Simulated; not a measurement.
**Rb3LuF6 in 5 trial structures**

Rb3LuF6 was placed in 5 structures, taken from a database of computed structures, borrowed from other compounds or built from prototypes, and relaxed with PBEsol and then r2SCAN+rVV10, symmetry kept. Energies are static, from a final single point; gaps are the least over its mesh and special points. Computed values for non-magnetic cells; some structures come from databases, others from prototypes and may be hypothetical.

```tsv
start	ends in	volume (Å³/atom)	energy, r2SCAN+rVV10 (meV/atom)	gap, r2SCAN+rVV10 (eV)	shaken (PBEsol)
Na3GdBr6 type (No. 146)	R-3	20.11	0	5.74	not tested
Na3AlF6 type (No. 148)	R-3	20.13	0	5.73	not tested
K3RuF6 type (No. 139)	Fm-3m	20.85	46	5.26	not tested
Cs3YF6 type (No. 139)	I4/mmm	22.08	101	4.56	not tested
database cell Fm-3m (10 atoms)	Fm-3m	20.85	46	5.26	not tested
```
Energies count from the lowest cell; the last column tells what a randomly displaced small cell does when relaxed without symmetry, which tests only the distortions that fit it.

Of the symmetric cells the lowest is the one started from Na3AlF6 type (No. 148), which ends in R-3 (No. 148), 46 meV an atom below the next (K3RuF6 type (No. 139)). Other structures, not tried here, could lie lower.

The start from Na3GdBr6 type (No. 146) relaxes into the same structure as Na3AlF6 type (No. 148). The start from database cell Fm-3m (10 atoms) relaxes into the same structure as K3RuF6 type (No. 139).

The cells in order of energy (the first three):
- Na3AlF6 type (No. 148): R-3, 20.13 Å³ an atom. Rb is surrounded by 6 F at 2.70 Å; Rb is surrounded by 6 F at 2.76–3.02 Å; Lu is surrounded by 6 F at 2.13 Å; F is surrounded by 1 Lu at 2.13 Å and 3 Rb at 2.70–3.02 Å.
- K3RuF6 type (No. 139): Fm-3m, 20.85 Å³ an atom. Around Rb lie 12 F at 3.34 Å; around Rb lie 6 F at 2.59 Å; around Lu lie 6 F at 2.11 Å; around F lie 1 Lu at 2.11 Å and 5 Rb at 2.59–3.34 Å.
- Cs3YF6 type (No. 139): I4/mmm, 22.08 Å³ an atom. Rb is surrounded by 4 F at 2.72 Å; Rb is surrounded by 2 F at 2.62 Å; Lu is surrounded by 6 F at 2.10–2.16 Å; F is surrounded by 1 Lu at 2.10 Å and 2 Rb at 2.72 Å; F is surrounded by 1 Lu at 2.16 Å and 1 Rb at 2.62 Å.

The lowest symmetric cell:
```
Rb Lu F
1.0
     3.35786    1.93866    5.15376
    -3.35786    1.93866    5.15376
     0.00000   -3.87732    5.15376
Rb Lu F
3 1 6
Direct
  0.00000 0.00000 0.00000
  0.74016 0.74016 0.74016
  0.25984 0.25984 0.25984
  0.50000 0.50000 0.50000
  0.69770 0.18810 0.37446
  0.62554 0.30230 0.81190
  0.81190 0.62554 0.30230
  0.18810 0.37446 0.69770
  0.37446 0.69770 0.18810
  0.30230 0.81190 0.62554
```

The runs are scalar-relativistic, without spin-orbit coupling.

Wall time of the runs with 10 atoms in the input: r2SCAN+rVV10 single point (5 runs), 5.5 to 38 s each; PBEsol relaxation (5 runs), 3.5 to 61 s each; r2SCAN+rVV10 relaxation (5 runs), 18 s to 2.9 min each. They ran on 4 threads of various AMD EPYC, Arm Neoverse and Intel Xeon processors. Launch command: `dft run input.yaml --threads 4 --pin off --max-ram 4608MiB --backend cpu --events-out ev --progress --plain --runs-dir out`. The times give a sense of scale, and aren't a controlled comparison. The hosts were shared, so the times are rough. The program was a development build.
